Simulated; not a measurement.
NaFeN3, relaxation

Input:

```yaml
crystal:
  lattice:
    - [3.86164613, 0.0, 0.0]
    - [0.0, 3.86164613, 0.0]
    - [0.0, 0.0, 3.86164613]
  atoms:
    - { symbol: Na, position: [0.0, 0.0, 0.0] }
    - { symbol: Fe, position: [0.5, 0.5, 0.5], spin: 4, spin_axis: [1.0, 0.0, 0.0] }
    - { symbol: "N", position: [0.5, 0.5, 0.0] }
    - { symbol: "N", position: [0.0, 0.5, 0.5] }
    - { symbol: "N", position: [0.5, 0.0, 0.5] }
kpoints:
  mp_grid: { grid: [6, 6, 6], shift: [0, 0, 0] }
magnetization:
  noncollinear: true
  spin_orbit: true
scf:
  occupations: { method: fermi_dirac }
  lower_state_search: "off"
hamiltonian:
  pseudopotentials: { kind: paw_fr }
  xc: pbe
basis:
  ecutwfc: 420
  fft_grid_basis: typed
relax:
  max_steps: 60
  cell: { p_target: 0.0 }
  f_tol: 0.03
output:
  forces: true
  stress: true
  eigenvalues: true
  bader: true
  populations: true
  elf: true
  write_potential: true
  volumetric_format: npy
  dos:
    e_range: [-12, 8]
    de: 0.05
    projected: { site_lists: { Fe: [Fe], "N": ["N"], Na: [Na] } }
    method: { smearing: { sigma: 0.1, scheme: gaussian } }
checkpoint:
  read: saved_state
```

Run with:

```bash
dft run input.yaml --threads 2 --pin off --max-ram 3584MiB --backend cpu --events-out ev --progress --plain --runs-dir out
```

Origin of the cell: a known structure type with other elements, at an estimated volume, so it need not be a known compound.

The smearing width isn't typed, so it takes its default of 0.1 eV.

The saved state is a converged single point of the same cell. Its moments changed on the way.

Steps («new basis» is an SCF on plane waves selected anew at the same cell):

| step | ΔF (meV/atom) | max force component (eV/Å) | P (GPa) | volume (Å³) | SCF iterations | step was |
| --- | --- | --- | --- | --- | --- | --- |
| 1 | 0.0 | 0.000 | -8.21 | 57.59 | 11 | accepted |
| 2 | -17.6 | 0.000 | -4.17 | 55.50 | 10 | accepted |
| 3 | -23.7 | 0.000 | 0.54 | 53.50 | 10 | accepted |
| 4 | -23.6 | 0.000 | -0.02 | 53.72 | 7 | accepted |
| 5 | -23.6 | 0.000 | 0.00 | 53.71 | 7 | accepted |
| 6 | -23.6 | 0.000 | 0.00 | 53.71 | 7 | accepted |
| 7 | -23.6 | 0.000 | 0.00 | 53.71 | 8 | accepted |
| 8 | -23.6 | 0.000 | 0.00 | 53.71 | 8 | accepted |
| 9 | -23.8 | 0.000 | -0.01 | 53.71 | 9 | accepted |
| 10 | -24.3 | 0.000 | -0.06 | 53.70 | 10 | accepted |
| 11 | -26.7 | 0.000 | -1.21 | 53.65 | 40 | accepted |
| 12 | -37.0 | 0.000 | 0.40 | 53.21 | 12 | accepted |
| 13 | -33.4 | 0.000 | 2.34 | 53.38 | 10 | rejected |
| 14 | -41.0 | 0.000 | -0.03 | 53.71 | 15 | accepted |
| 15 | -41.0 | 0.000 | 0.00 | 53.68 | 8 | accepted |
| 16 | -39.6 | 0.000 | -0.21 | 53.68 | 10 | new basis |
| 17 | -39.6 | 0.000 | 0.00 | 53.61 | 7 | accepted |
| 18 | -39.5 | 0.000 | -0.01 | 53.61 | 7 | new basis |

Step 1, with forces in eV/Å:

```xyz
5
Lattice="3.862 0.000 0.000 0.000 3.862 0.000 0.000 0.000 3.862" Properties=species:S:1:pos:R:3:forces:R:3 pbc="T T T" step=1
Na    0.000    0.000    0.000    0.000    0.000    0.000
Fe    1.931    1.931    1.931    0.000    0.000    0.000
N     1.931    1.931    0.000    0.000    0.000    0.000
N     0.000    1.931    1.931    0.000    0.000    0.000
N     1.931    0.000    1.931    0.000    0.000    0.000
```

Step 2, with forces in eV/Å:

```xyz
5
Lattice="3.814 0.000 0.000 0.000 3.814 0.000 0.000 0.000 3.814" Properties=species:S:1:pos:R:3:forces:R:3 pbc="T T T" step=2
Na    0.000    0.000    0.000    0.000    0.000    0.000
Fe    1.907    1.907    1.907    0.000    0.000    0.000
N     1.907    1.907    0.000    0.000    0.000    0.000
N     0.000    1.907    1.907    0.000    0.000    0.000
N     1.907    0.000    1.907    0.000    0.000    0.000
```

Step 3, with forces in eV/Å:

```xyz
5
Lattice="3.768 0.000 0.000 0.000 3.768 0.000 0.000 0.000 3.768" Properties=species:S:1:pos:R:3:forces:R:3 pbc="T T T" step=3
Na    0.000    0.000    0.000    0.000    0.000    0.000
Fe    1.884    1.884    1.884    0.000    0.000    0.000
N     1.884    1.884    0.000    0.000    0.000    0.000
N     0.000    1.884    1.884    0.000    0.000    0.000
N     1.884    0.000    1.884    0.000    0.000    0.000
```

Step 11, with forces in eV/Å:

```xyz
5
Lattice="3.708 0.000 0.000 0.000 3.804 0.000 0.000 0.000 3.804" Properties=species:S:1:pos:R:3:forces:R:3 pbc="T T T" step=11
Na    0.000    0.000    0.000    0.000    0.000    0.000
Fe    1.854    1.902    1.902    0.000    0.000    0.000
N     1.854    1.902    0.000    0.000    0.000    0.000
N     0.000    1.902    1.902    0.000    0.000    0.000
N     1.854    0.000    1.902    0.000    0.000    0.000
```

Step 12, with forces in eV/Å:

```xyz
5
Lattice="3.630 0.000 0.000 0.000 3.828 0.000 0.000 0.000 3.828" Properties=species:S:1:pos:R:3:forces:R:3 pbc="T T T" step=12
Na    0.000    0.000    0.000    0.000    0.000    0.000
Fe    1.815    1.914    1.914    0.000    0.000    0.000
N     1.815    1.914    0.000    0.000    0.000    0.000
N     0.000    1.914    1.914    0.000    0.000    0.000
N     1.815    0.000    1.914    0.000    0.000    0.000
```

Step 16, with forces in eV/Å:

```xyz
5
Lattice="3.569 0.000 0.000 0.000 3.878 0.000 0.000 0.000 3.878" Properties=species:S:1:pos:R:3:forces:R:3 pbc="T T T" step=16
Na    0.000    0.000    0.000    0.000    0.000    0.000
Fe    1.784    1.939    1.939    0.000    0.000    0.000
N     1.784    1.939    0.000    0.000    0.000    0.000
N     0.000    1.939    1.939    0.000    0.000    0.000
N     1.784    0.000    1.939    0.000    0.000    0.000
```

Step 18, with forces in eV/Å:

```xyz
5
Lattice="3.566 0.000 0.000 0.000 3.878 0.000 0.000 0.000 3.878" Properties=species:S:1:pos:R:3:forces:R:3 pbc="T T T" step=18
Na    0.000    0.000    0.000    0.000    0.000    0.000
Fe    1.783    1.939    1.939    0.000    0.000    0.000
N     1.783    1.939    0.000    0.000    0.000    0.000
N     0.000    1.939    1.939    0.000    0.000    0.000
N     1.783    0.000    1.939    0.000    0.000    0.000
```

* Free energy lowered by: 39.5 meV/atom
* Volume change: -6.90 %
* Final pressure: -0.01 GPa
* Relaxation steps listed: 18
* Total moment: 3.90 μB

Caveats: the relaxation held the start's symmetry, so the end may be a saddle point; the program can leave such a cell on a higher state.

It ran for 9.9 min on 2 threads of Arm Neoverse V2, with other jobs on the host, peak memory 1 GiB, from a saved density.
